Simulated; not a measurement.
YF3:
```cif
data_F18Y6
_chemical_formula_sum 'Y6 F18'
_space_group_name_H-M_alt 'P-3c1'
_space_group_IT_number 165
_space_group_name_Hall '-P 3 2"c'
_cell_length_a 6.73299
_cell_length_b 6.73299
_cell_length_c 6.92604
_cell_angle_alpha 90.000
_cell_angle_beta 90.000
_cell_angle_gamma 120.000
loop_
_atom_site_label
_atom_site_type_symbol
_atom_site_symmetry_multiplicity
_atom_site_Wyckoff_symbol
_atom_site_fract_x
_atom_site_fract_y
_atom_site_fract_z
_atom_site_occupancy
Y1 Y 6 f 0.34599 0.34599 0.75000 1
F1 F 12 g 0.37456 0.30662 0.07886 1
F2 F 4 d 0.33333 0.66667 0.18223 1
F3 F 2 a 0.00000 0.00000 0.25000 1
```

Relaxed at zero pressure with DFT-PBEsol with PAW potentials.

Task: The volume is raised by 3 % and shape and atoms relax at that volume. What pressure results, and how do the axes share the change?

Result: -3.7 GPa; a 1.1 %, b 1.1 %, c 0.9 %; the energy rises by 4 meV/atom.

Task: The gap sampled on the k-mesh is 7.68 eV before. And after?

Result: 7.51 eV.

Task: Give the new structure.

Result: 
Space group P-3c1 (No. 165); a = b = 6.8043 Å, c = 6.9850 Å, α = β = 90.00°, γ = 120.00°

```json
[
 {"atom": "Y", "site": "6f", "symmetry": ".2.", "x": "0.3467", "y": "0.3467", "z": "0.7500"},
 {"atom": "F", "site": "12g", "symmetry": "1", "x": "0.3758", "y": "0.3059", "z": "0.0783"},
 {"atom": "F", "site": "4d", "symmetry": "3..", "x": "0.3333", "y": "0.6667", "z": "0.1845"},
 {"atom": "F", "site": "2a", "symmetry": "32.", "x": "0.0000", "y": "0.0000", "z": "0.2500"}
]
```

The phase is kept; no other phase was compared at this pressure.

The workflow started from a Materials Project entry (that database holds measured and hypothetical structures alike); the Crystallography Open Database copy checked does not list it. COD files the formula under space group No. 62, 221. Its standing as an ambient phase is unchecked. Symmetry was held in the PBEsol relaxation; its stability against distortions is not shown here. No spin polarisation was allowed. Spin–orbit coupling is left out wherever it is not named.

Potentials: the later of the program's two PAW sets.
